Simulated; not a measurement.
TiPbO$_{3}$:
```xyz
5
Lattice="3.9228 0.0000 0.0000 0.0000 3.9228 0.0000 0.0000 0.0000 3.9228" Properties=species:S:1:pos:R:3 pbc="T T T"
Ti     1.9614     1.9614     1.9614
Pb     0.0000     0.0000     0.0000
O      1.9614     0.0000     1.9614
O      0.0000     1.9614     1.9614
O      1.9614     1.9614     0.0000
```

Relaxed with HSE06.

### Question
Give the Bader charges and basin volumes of the independent atoms, HSE06 (plane waves, PAW).

### Answer


| atom | Bader charge (e) | Bader volume (Å³) |
|---|---|---|
| Ti1 | +2.43 | 6.6 |
| Pb2 | +1.49 | 18.2 |
| O3 | -1.30 | 11.9 |

Space group Pm-3m (cubic perovskite). This is a known high-temperature phase of the composition, computed here at zero pressure and temperature. The cell was relaxed with HSE06 under the symmetry of its start; whether a distortion lowers the energy is not shown. The run is not spin-polarised. Scalar-relativistic: spin–orbit coupling is off unless named, which matters more the heavier the elements.

Potentials: the earlier of the program's two PAW sets. The files were generated under PBE; for other functionals the program regenerates the frozen cores, and for LDA and PBEsol the local potential too.
